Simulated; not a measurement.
Li₂S (anti-fluorite, Fm-3m) at seven volumes, the unnamed program at the PBE level (PAW), scaled uniformly. One row is withheld.

```json
[
 {"V (Å³/atom)": "14.086", "P (GPa)": "4.60", "gap on the k-mesh (eV)": "3.32"},
 {"V (Å³/atom)": "14.550", "P (GPa)": "2.84", "gap on the k-mesh (eV)": "3.35"},
 {"V (Å³/atom)": "15.014", "P (GPa)": "1.32", "gap on the k-mesh (eV)": "3.37"},
 {"V (Å³/atom)": "15.479", "P (GPa)": "0.00", "gap on the k-mesh (eV)": "3.39"},
 {"V (Å³/atom)": "15.943", "P (GPa)": "-1.13", "gap on the k-mesh (eV)": "3.41"},
 {"V (Å³/atom)": "16.407", "P (GPa)": "-2.12", "gap on the k-mesh (eV)": "3.42"},
 {"V (Å³/atom)": "16.872", "P (GPa)": "?", "gap on the k-mesh (eV)": "?"}
]
```

**Question.** Fit the shown pressures and predict the withheld one.

**Answer.** P = (3/2)B₀(x^(7/2) − x^(5/2))[1 + (3/4)(B′ − 4)(x − 1)] with x = (V₀/V)^(2/3). Least squares on the six rows gives V₀ = 15.480 Å³/atom, B₀ = 40.7 GPa, B′ = 3.82. At V = 16.872, x = 0.9442 and P = -2.97 GPa. The run itself gave -2.97 GPa.

**Question.** Do the same for the gap.

**Answer.** A parabola in y = ln(V/V₀) gives E_g = 3.39 + (0.6)y + (-2)y² eV; at y = 0.0861 that is 3.43 eV. The run gave 3.44 eV.

The PBE relaxation kept the symmetry of its start.

Potentials: the later of the program's two PAW sets.
